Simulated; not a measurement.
MoN$_{2}$ (R3m), relaxed and computed with several functionals (plane waves, PAW).

```json
[
 {"functional": "r²SCAN+D4", "a (Å)": "[?]", "c (Å)": "[?]", "V (Å³/atom)": "[?]", "ΔH_f (eV/atom)": "[?]", "spin order and moments (μB)": "[?]"},
 {"functional": "PBE+D3(BJ)", "a (Å)": "2.983", "c (Å)": "13.344", "V (Å³/atom)": "11.42", "ΔH_f (eV/atom)": "0.48", "spin order and moments (μB)": "ferromagnetic; net 0.31 per atom; largest site about 0.5"},
 {"functional": "PBEsol", "a (Å)": "2.971", "c (Å)": "13.462", "V (Å³/atom)": "11.44", "ΔH_f (eV/atom)": "0.35", "spin order and moments (μB)": "ferromagnetic; net 0.29 per atom; largest site about 0.5"}
]
```

Question: What belongs in the gaps?

Answer: 
- r²SCAN+D4, a (Å): 2.968
- r²SCAN+D4, c (Å): 14.235
- r²SCAN+D4, V (Å³/atom): 12.06
- r²SCAN+D4, ΔH_f (eV/atom): 0.35
- r²SCAN+D4, spin order and moments (μB): ferromagnetic; net 0.47 per atom; largest site about 0.6

Spin orders computed, not proven ground states: MoN2, R3m (Mo on 3a, N on 3a, N on 3a) with r²SCAN+D4 ferromagnetic; MoN2, R3m (Mo on 3a, N on 3a, N on 3a) with PBE+D3(BJ) ferromagnetic; MoN2, R3m (Mo on 3a, N on 3a, N on 3a) with PBEsol ferromagnetic. Typed or built starts, not in the databases checked: MoN2, R3m (Mo on 3a, N on 3a, N on 3a). Weakly bound layers, chains or molecules computed without a dispersion correction, so cells and soft constants are ill determined: MoN2, R3m (Mo on 3a, N on 3a, N on 3a) with PBEsol. All cells were relaxed under the symmetry of their starts (and spin orders); stability against distortions was not tested throughout. Spin–orbit coupling is left out wherever it is not named.

Potentials: the earlier of the program's two PAW sets. The files were generated under PBE; for other functionals the program regenerates the frozen cores, and for LDA and PBEsol the local potential too.

The program is a plane-wave DFT code.

Formation energies count from the lowest solids of the elements computed at the same level, not from gases.
